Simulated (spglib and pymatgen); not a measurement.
Space group R-3, hexagonal axes (No. 148); a = 6.560 Å, b = 6.560 Å, c = 17.897 Å, α = 90.00°, β = 90.00°, γ = 120.00°

```
atom  site  symmetry       x       y       z
----  ----  --------  ------  ------  ------
W       3a       -3.  0.0000  0.0000  0.0000
Br     18f         1  0.3628  0.0244  0.2540
```

Q: Compute the powder pattern for Ag Kα radiation (λ = 0.560885 Å).

A: Simulated powder pattern, Ag Kα, λ = 0.560885 Å (kinematic, ideal powder, no thermal factors, no anomalous dispersion; the 30 strongest lines at most, above 1 %, up to 2θ = 30°):

| 2θ (°) | d (Å) | I/Imax (%) | hkl |
|---|---|---|---|
| 5.39 | 5.966 | 22 | (0003) |
| 5.94 | 5.415 | 55 | (1 0 -1 1) |
| 6.70 | 4.796 | 39 | (0 1 -1 2) |
| 9.15 | 3.515 | 9.8 | (1 0 -1 4) |
| 10.63 | 3.028 | 6.2 | (0 1 -1 5) |
| 10.79 | 2.983 | 8.6 | (0006) |
| 11.20 | 2.874 | 100 | (1 1 -2 3)+(2 -1 -1 3) |
| 13.43 | 2.398 | 8.8 | (0 2 -2 4) |
| 14.48 | 2.225 | 7.6 | (2 0 -2 5) |
| 14.60 | 2.207 | 45 | (1 1 -2 6)+(2 -1 -1 6) |
| 15.12 | 2.132 | 6.7 | (2 1 -3 1)+(3 -1 -2 1) |
| 15.44 | 2.088 | 8.1 | (1 2 -3 2)+(3 -2 -1 2) |
| 16.66 | 1.936 | 9.2 | (2 1 -3 4)+(3 -1 -2 4) |
| 16.97 | 1.900 | 5.7 | (0 2 -2 7) |
| 17.03 | 1.894 | 33 | (3 0 -3 0) |
| 17.52 | 1.841 | 8.5 | (1 2 -3 5)+(3 -2 -1 5) |
| 17.88 | 1.805 | 7.1 | (0 3 -3 3)+(3 0 -3 3) |
| 18.99 | 1.700 | 27 | (2 -1 -1 9)+(1 1 -2 9) |
| 19.64 | 1.644 | 6.0 | (3 -1 -2 7)+(2 1 -3 7) |
| 20.20 | 1.599 | 6.4 | (3 0 -3 6)+(0 3 -3 6) |
| 20.43 | 1.581 | 16 | (4 -2 -2 3)+(2 2 -4 3) |
| 20.58 | 1.570 | 7.8 | (4 -3 -1 1)+(1 3 -4 1) |
| 20.82 | 1.552 | 6.8 | (4 -1 -3 2)+(3 1 -4 2) |
| 21.68 | 1.491 | 5.9 | (0 0 0 12) |
| 22.51 | 1.437 | 13 | (4 -2 -2 6)+(2 2 -4 6) |
| 25.61 | 1.265 | 9.4 | (2 2 -4 9)+(4 -2 -2 9) |
| 26.72 | 1.214 | 13 | (4 1 -5 3)+(1 4 -5 3) |
| 27.70 | 1.172 | 15 | (3 0 -3 12)+(0 3 -3 12) |
| 28.36 | 1.145 | 11 | (1 4 -5 6)+(4 1 -5 6) |
| 28.97 | 1.121 | 5.2 | (1 1 -2 15)+(2 -1 -1 15) |

Coordinates from mp-28483 of the Materials Project (computed, not measured). Analysis: spglib and pymatgen, 0.01 Å.
